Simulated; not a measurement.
A distorted cell of PtAs2 (space group Pa-3):

```xyz
12
Lattice="6.0584 0.0000 0.0000 0.0000 6.0584 0.0000 0.0000 0.0000 6.0584" Properties=species:S:1:pos:R:3 pbc="T T T"
As     2.3503     2.3480     2.2895
As     3.7082     3.7105     3.7690
As     0.7340     3.7609     5.3853
As     5.3245     2.2976     0.6731
As     5.3795     0.6813     3.7690
As     0.6789     5.3772     2.2895
As     3.7632     5.3268     0.6731
As     2.2953     0.7316     5.3853
Pt     0.0000     0.0000     0.0000
Pt     3.0292     0.0000     3.0292
Pt     3.0292     3.0292     0.0000
Pt     0.0000     3.0292     3.0292
```

All values below come from PBE (plane waves to 420 eV, PAW, scalar-relativistic). k mesh 5×5×5 (Γ-centred), Fermi-Dirac smearing 0.05 eV. Compression counts positive. PtAs2 is run without spin polarisation. PtAs2 was relaxed with its symmetry unable to fall. Spin-orbit coupling is left out, though Pt is heavy.

Problem. Predict the force on every atom, in eV/Å.

Solution. 
```csv
atom,Fx,Fy,Fz
As1,-0.445,-0.409,0.578
As2,0.445,0.409,-0.578
As3,-0.449,-0.408,-0.517
As4,0.449,0.408,0.517
As5,-0.445,0.409,-0.578
As6,0.445,-0.409,0.578
As7,-0.449,0.408,0.517
As8,0.449,-0.408,-0.517
Pt9,0.000,0.000,0.000
Pt10,0.000,0.000,0.000
Pt11,0.000,0.000,0.000
Pt12,0.000,0.000,0.000
```

Problem. What is the stress tensor (GPa)?

Solution. 
```
   0.19     0.00     0.00
   0.00     0.18    -0.25
   0.00    -0.25     0.46
```
The pressure, a third of the trace, is 0.28 GPa.

(For displaced atoms, the force is minus the slope of the energy, and its curvature is a force constant, which sets phonon frequencies.)
